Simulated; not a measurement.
Q: Each is relaxed and computed with DFT-r²SCAN with PAW potentials. Which is the only metal?
(A) SiGe, Pmma (Si on 2e, Ge on 2f)
(B) Zr5Ge3, P6_3/mcm (Zr on 6g, Zr on 4d, Ge on 6g)
(C) BaAlGeH, P3m1 (Ba on 1b, Al on 1a, Ge on 1c, H on 1a)
(D) CsGeI3, R3m (Cs on 3a, Ge on 3a, I on 9b)

A: B, Zr5Ge3, P6_3/mcm (Zr on 6g, Zr on 4d, Ge on 6g). Zr5Ge3: metal; CsGeI3: gap 1.10 eV (direct); SiGe: gap 0.58 eV (indirect); BaAlGeH: gap 1.02 eV (indirect). Typed or built starts, not in the databases checked: SiGe, Pmma (Si on 2e, Ge on 2f). Standing as an ambient phase not checked: Zr5Ge3, P6_3/mcm (Zr on 6g, Zr on 4d, Ge on 6g); CsGeI3, R3m (Cs on 3a, Ge on 3a, I on 9b); BaAlGeH, P3m1 (Ba on 1b, Al on 1a, Ge on 1c, H on 1a). All cells were relaxed under the symmetry of their starts (and spin orders); stability against distortions was not tested throughout. Rows with no word on spin ran without spin polarisation. Scalar-relativistic: spin–orbit coupling is off unless named, which matters more the heavier the elements.

Potentials: the later of the program's two PAW sets.
